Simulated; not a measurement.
MgF₂ (rutile), relaxed and computed with several functionals (plane waves, PAW).

```json
[
 {"functional": "r²SCAN", "a (Å)": "4.622", "c (Å)": "3.046", "V (Å³/atom)": "10.85", "gap (eV)": "8.07", "B₀ by P(V) fit (GPa)": "104"},
 {"functional": "LDA", "a (Å)": "4.556", "c (Å)": "3.012", "V (Å³/atom)": "10.42", "gap (eV)": "7.09", "B₀ by P(V) fit (GPa)": "112"},
 {"functional": "PBE", "a (Å)": "[?]", "c (Å)": "[?]", "V (Å³/atom)": "[?]", "gap (eV)": "[?]", "B₀ by P(V) fit (GPa)": "[?]"},
 {"functional": "HSE06", "a (Å)": "4.640", "c (Å)": "3.055", "V (Å³/atom)": "10.96", "gap (eV)": "9.40", "B₀ by P(V) fit (GPa)": "99.6"},
 {"functional": "PBEsol", "a (Å)": "4.639", "c (Å)": "3.062", "V (Å³/atom)": "10.99", "gap (eV)": "6.89", "B₀ by P(V) fit (GPa)": "97.2"}
]
```

**Question.** What belongs in the gaps?

**Answer.** 
- PBE, a (Å): 4.698
- PBE, c (Å): 3.093
- PBE, V (Å³/atom): 11.38
- PBE, gap (eV): 6.83
- PBE, B₀ by P(V) fit (GPa): 90.4

All cells were relaxed under the symmetry of their starts (and spin orders); stability against distortions was not tested throughout.

Potentials: the later of the program's two PAW sets.

The program is a plane-wave DFT code.
